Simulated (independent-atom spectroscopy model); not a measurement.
**X-ray reflectivity of Be / Al₂O₃**

Model calculation of the specular X-ray reflectivity by Parratt recursion with Névot-Croce roughness and Henke factors; no beam divergence or background; θ is the grazing angle of incidence, not 2θ. Photon energy 6930.3 eV; layers from the top.

| layer | density (g/cm³) | thickness (nm) | roughness of its top (nm) |
| --- | --- | --- | --- |
| Be | 1.75 | 2.5 | 0.54 |
| Al₂O₃ | 3.95 | substrate | 0.35 |

(θ (°), log₁₀ R): (0.100, 0.00), (0.150, 0.00), (0.200, -0.01), (0.250, -0.01), (0.300, -0.02), (0.350, -0.57), (0.400, -1.17), (0.450, -1.55), (0.500, -1.87), (0.550, -2.15), (0.600, -2.41), (0.650, -2.65), (0.700, -2.89), (0.750, -3.13), (0.800, -3.36), (0.850, -3.59), (0.900, -3.81), (0.950, -4.02), (1.000, -4.20), (1.050, -4.32), (1.100, -4.39), (1.150, -4.41), (1.200, -4.40), (1.250, -4.39), (1.300, -4.37), (1.350, -4.36), (1.400, -4.36), (1.450, -4.36), (1.500, -4.37), (1.550, -4.39), (1.600, -4.41), (1.650, -4.44), (1.700, -4.47), (1.750, -4.51), (1.800, -4.55), (1.850, -4.60), (1.900, -4.65), (1.950, -4.71), (2.000, -4.77), (2.050, -4.83), (2.100, -4.89), (2.150, -4.96), (2.200, -5.04), (2.250, -5.11), (2.300, -5.19), (2.350, -5.27), (2.400, -5.36), (2.450, -5.44), (2.500, -5.53), (2.550, -5.62), (2.600, -5.71), (2.650, -5.80), (2.700, -5.89), (2.750, -5.98), (2.800, -6.07), (2.850, -6.15), (2.900, -6.22), (2.950, -6.29), (3.000, -6.35), (3.050, -6.40)

The reflectivity stays below one half from 0.35° on. Away from its ends the grid shows 1 minimum deeper than 0.02 in log₁₀ R, and log₁₀ R is -6.4 at 3.05°.
